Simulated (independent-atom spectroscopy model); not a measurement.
Peak areas are calculated for a homogeneous solid (computed cross sections, dipole angular factors, TPP-2M paths, tabulated binding energies of the elements, no chemical shifts). The TPP-2M gap parameter is set to 0, which shortens the paths if the solid is an insulator. Listed are full shells bound by more than 14 eV, with kinetic energy above 150 eV and area above 1 % of the strongest (a doublet is listed only if both partners pass the cuts on binding and kinetic energy, and then whole if its stronger partner passes 1 %); Auger lines and the 2s levels of N, O and F are left out, and shallow levels are bands in real solids. Conditions: photon energy 1486.7 eV, 45° between source and analyser; density 4.02 g/cm³.

Problem. Which composition gives this spectrum?

```tsv
binding energy (eV)	relative intensity
32.6	20.7
58.7	10.8
99.2	28.0
99.8	14.3
149.7	41.8
453.8	100.0
460.2	51.5
560.9	53.9
```

In this model the signal per atom, relative to the largest, is 1.00 for the peak at 453.8, 0.209 for the peak at 149.7.

A. Ti₅Si
B. Ti₅Si₃
C. TiSi₂
D. Ti₃Si

Solution. C. Assignments: 32.6 Ti 3p, 58.7 Ti 3s, 99.2 Si 2p3/2, 99.8 Si 2p1/2, 149.7 Si 2s, 453.8 Ti 2p3/2, 460.2 Ti 2p1/2, 560.9 Ti 2s. Intensity over signal per atom gives Ti 100.0/1.00 ≈ 100, Si 41.8/0.209 ≈ 200, in the ratio 1 : 2.
